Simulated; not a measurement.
Here is the system:

AlB2:
```cif
data_AlB2
_chemical_formula_sum 'Al1 B2'
_space_group_name_H-M_alt 'P6/mmm'
_space_group_IT_number 191
_space_group_name_Hall '-P 6 2'
_cell_length_a 2.99772
_cell_length_b 2.99772
_cell_length_c 3.26342
_cell_angle_alpha 90.000
_cell_angle_beta 90.000
_cell_angle_gamma 120.000
loop_
_atom_site_label
_atom_site_type_symbol
_atom_site_symmetry_multiplicity
_atom_site_Wyckoff_symbol
_atom_site_fract_x
_atom_site_fract_y
_atom_site_fract_z
_atom_site_occupancy
Al1 Al 1 a 0.00000 0.00000 0.00000 1
B1 B 2 d 0.33333 0.66667 0.50000 1
```

This is the PBEsol-relaxed structure.

### Question
All from plane-wave PAW PBEsol, unless another level is named. Estimate the electronic character.

### Answer
metallic (no gap).

### Question
Next, the density of states at the Fermi level?

### Answer
0.12 states/eV per atom (mean over ±0.08 eV).

### Question
Give the formation energy from the elements (no fitted shifts).

### Answer
-0.068 eV/atom.

Symmetry was held in the PBEsol relaxation. The references are the lowest solids computed at this level, not always the standard phases.

Potentials: the earlier of the program's two PAW sets. The files were generated under PBE; for other functionals the program regenerates the frozen cores, and for LDA and PBEsol the local potential too.
